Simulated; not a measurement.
SiGe:
```
SiGe
1.0
    1.42945     0.82529     4.68736
   -1.42945     0.82529     4.68736
    0.00000    -1.65059     4.68736
Ge Si
1 1
Direct
  0.00000   0.00000   0.00000
  0.50000   0.50000   0.50000
```

Relaxed with PBEsol. Special points in fractions of this cell's reciprocal vectors: Γ (0.000, 0.000, 0.000); T (0.500, 0.500, 0.500); H2 (0.813, 0.187, 0.500); H0 (0.500, -0.187, 0.187); L (0.500, 0.000, 0.000); S0 (0.344, -0.344, 0.000); S2 (0.656, 0.000, 0.344); F (0.500, 0.000, 0.500).

Task: List the band energies nearest the Fermi level at these points for plane-wave PAW PBEsol.

Result: In eV from the Fermi level; about four levels below and three above (degenerate sets whole), none deeper than 8.9 eV; … stands for higher levels left out; points with the same levels are listed once.

```tsv
k	below	above
Γ	-7.79 -6.34	7.55 7.55 9.76
T	–	1.07 1.18 8.05 8.05
H2	-4.41 -4.40 -0.85 -0.53	3.53 3.53 …
L	-8.03 -7.49 -3.17 -3.12	1.09 1.16 4.34
S0	-5.40 -4.60 -3.13 -2.70	0.58 2.08 4.36
F	-7.87 -6.33 -4.94 -4.90	2.72 2.81 5.46
```

Space group R-3m. The start of the workflow was typed in or built on a structure type; neither database checked (COD, Materials Project) lists it. It is a hypothetical close-packed metal, not the diamond-type alloy usually meant by SiGe. The PBEsol relaxation kept the symmetry of its start; of distortions, only those at the zone centre were tested, and two optical modes there are imaginary (34i cm⁻¹), so the cell is not a minimum at this level. Its formation energy is positive too. Scalar-relativistic: spin–orbit coupling is off unless named, which matters more the heavier the elements.

Potentials: the later of the program's two PAW sets.
